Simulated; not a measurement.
A stacking polytype of diamond (tetrahedrally bonded carbon, not rhombohedral graphite) in space group R-3m (No. 166; Pearson symbol hR10) under volume change, the unnamed program at the PBEsol level (PAW), shape and atoms relaxed at each volume.

| V (Å³/atom) | E − E(relaxed) (meV/atom) | P (GPa) | gap on the k-mesh (eV) |
|---|---|---|---|
| 5.109 | (withheld) | (withheld) | (withheld) |
| 5.278 | 31.3 | 31.20 | 4.52 |
| 5.446 | 7.5 | 14.51 | 4.44 |
| 5.615 | 0.0 | 0.00 | 4.37 |
| 5.783 | 6.8 | -12.60 | 4.30 |
| 5.952 | (withheld) | (withheld) | (withheld) |
| 6.120 | 55.8 | -33.08 | 4.16 |

Q: Fill in the missing entries.

A: 
- 5.109, E − E(relaxed) (meV/atom): 73.9
- 5.109, P (GPa): 50.43
- 5.109, gap on the k-mesh (eV): 4.60
- 5.952, E − E(relaxed) (meV/atom): 25.9
- 5.952, P (GPa): -23.56
- 5.952, gap on the k-mesh (eV): 4.23

Q: What does a third-order Birch–Murnaghan fit give for V₀, B₀ and B′?

A: V₀ = 5.61 Å³/atom, B₀ = 450 GPa, B′ = 3.7.

Q: How does the gap respond to pressure near equilibrium?

A: dE_g/d ln V ≈ -2.4 eV, so dE_g/dP = −(dE_g/d ln V)/B₀ ≈ 5.4 meV/GPa (for the gap sampled on this mesh).

The workflow started from a Materials Project entry (that database holds measured and hypothetical structures alike); the Crystallography Open Database files this formula in space group No. 166, but the cells were not matched. It is not the phase usual at ambient conditions (space group No. 194, 227). The PBEsol relaxation kept the symmetry of its start; whether a distortion lowers the energy is not shown.

Potentials: the later of the program's two PAW sets.
